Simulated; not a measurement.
A short materials screen. A storage capacitor needs a fixed capacitance, and at a given film thickness the permittivity sets the area; how thin a film may be depends on its barriers, which grow with the gap.

sapphire serves as the reference. Film 4 nm, capacitance 10 fF, 0.6 V across it, a pillar 20 nm in diameter (0.0628 μm around).

Where the numbers come from: ε₀: r²SCAN, linear response, mean over directions (which differ by under 30 %); gap: HSE06, on its own or a semilocal cell; the largest Born charge: r²SCAN, a third of the trace, mean by element; E above lowest phase: r²SCAN, against the lowest phase of the formula computed here. The HSE06 gaps are on its own cell throughout.

Started from generated or typed cells, with no claim that the phase is known: 6H-GaN. Runs started from generated or typed cells of the structure named: sapphire (for some of its values); AlN. Spin–orbit coupling is left out unless named; in separate runs it moves the gap by LiTaO3 −0.12 eV (r²SCAN); it moves the gap of 6H-GaN by under 0.05 eV.

| crystal | ε₀ (static) | E_g (eV) | largest Born charge (e) | E above lowest phase (meV/atom) |
|---|---|---|---|---|
| sapphire (α-Al2O3), reference | 9.94 | 8.16 | 3.0 | 0 |
| LiTaO3 (R3c) | 37.8 | 5.40 | 7.2 | – |
| LiF (rock salt) | 8.52 | 11.52 | 1.0 | – |
| 4H-ZnS | 8.47 | 3.32 | 2.0 | 1 |
| AlN (wurtzite) | 8.18 | 5.62 | 2.6 | 0 |
| 6H-GaN | 9.99 | 3.06 | 2.7 | 5 |

Working rules: C/A = 8.854 ε₀/t; height = C/(C/A)/perimeter; equivalent oxide thickness = 3.9 t/ε₀; charge = (C/A) × V, with 1 fF·V/μm² = 0.1 μC/cm².

Question: Work out capacitance, pillar height, EOT and charge for LiTaO3.

Answer: 
C/A = 8.854 × 37.8/4 = 83.67 fF/μm²; pillar height: 10/83.67/0.0628 = 1.9 μm; EOT: 3.9 × 4/37.8 = 0.41 nm; charge: 0.1 × 83.67 × 0.6 = 5.0 μC/cm².

Question: Which order results for pillar height (lowest first)?

Answer: The same steps for every row:

```
crystal                        capacitance (fF/μm²)  pillar height (μm)  EOT (nm)  charge (μC/cm²)
-----------------------------  --------------------  ------------------  --------  ---------------
sapphire (α-Al2O3), reference                 22.00                 7.2      1.57              1.3
LiTaO3 (R3c)                                  83.67                 1.9      0.41              5.0
LiF (rock salt)                               18.86                 8.4      1.83              1.1
4H-ZnS                                        18.75                 8.5      1.84              1.1
AlN (wurtzite)                                18.11                 8.8      1.91              1.1
6H-GaN                                        22.11                 7.2      1.56              1.3
```

By pillar height (lowest first): LiTaO3 (1.9 ± 0.19), 6H-GaN (7.2 ± 0.72) ≈ sapphire (7.2 ± 0.72), LiF (8.4 ± 0.84) ≈ 4H-ZnS (8.5 ± 0.85) ≈ AlN (8.8 ± 0.88). The ± follows from allowances picked for this note (ε₀ 8 %, 6 % for the model), carried to first order and added in quadrature; ≈ joins neighbours closer than their two ± added in quadrature. 1 of the 5 others clearly beat the reference on this figure.

Question: How does ε₀ vary with the largest Born charge across these crystals?

Answer: ε₀ rises with the largest Born charge in these rows (rank correlation 0.71 over 6 rows). LiTaO3 carries most of the trend: its Ta charge lies well above the nominal 5, from d–p hybridisation, and Born charges enter ε₀ squared. The other five have no such anomalous charge, and their ε₀ spans only 8.18 to 9.99.

ε₀ near a polar instability depends steeply on volume, functional and temperature; interfacial dead layers lower it in films, and curvature is ignored. LiTaO3 is ferroelectric: its figures here are the linear response alone, without switching of its polarisation or the fall of permittivity with field. HSE06 gaps come from coarse meshes and special points. Where several phases of a formula are at hand, those over 0.1 eV/atom above the lowest were not drawn (by r²SCAN where it compared them, else by the largest value; a layered or molecular lowest phase counts only with a dispersion term); other phases could lie lower still. Crystals of Pb, Bi, Tl or Hg, those whose gap spin–orbit coupling moves by over 0.3 eV, and those of Te, I or Sb with no such test at hand were not drawn. Rows were sampled with a lean to familiar crystals, related or not, whatever their agreement with measurement; tables with many equal figures were not kept. Limits of the draw: gap over 2.8 eV, ε₀ of 8 to 250, no mode under 5 cm⁻¹; for ε, a gap over 0.5 eV at its level, values under 300, no layered crystals; no unfamiliar magnets, and cubic perovskites only if shown or known to be stable. As a rule kept out of such tables: 4f compounds, open-shell compounds run without a Hubbard term, cells found unstable in the tests at hand, cells close to a higher symmetry, and runs set to a pressure or over 12 % in volume from the crystal's fullest run. A dash marks a value that is not given here.
